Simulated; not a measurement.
Problem. Each is relaxed and computed with DFT-r²SCAN+D4 with PAW potentials. Which is the only metal?
A) Si3N4, P6_3/m (Pearson symbol hP42)
B) La2Si, R-3m (La on 6c, Si on 3a)
C) CdSiN2, R-3m (Cd on 3b, Si on 3a, N on 6c)
D) Bi2Se3, R-3m (Bi on 6c, Se on 3a, Se on 6c)

Solution. B, La2Si, R-3m (La on 6c, Si on 3a). La2Si: metal; CdSiN2: gap 0.36 eV (indirect); Bi2Se3: gap 0.68 eV (direct); Si3N4: gap 3.57 eV (indirect). Typed or built starts, not in the databases checked: La2Si, R-3m (La on 6c, Si on 3a); CdSiN2, R-3m (Cd on 3b, Si on 3a, N on 6c). Not the usual ambient phase: Si3N4, P6_3/m (Pearson symbol hP42). All cells were relaxed under the symmetry of their starts (and spin orders); stability against distortions was not tested throughout. Spin–orbit coupling is left out wherever it is not named.

Potentials: the earlier of the program's two PAW sets. The files were generated under PBE; for other functionals the program regenerates the frozen cores, and for LDA and PBEsol the local potential too.
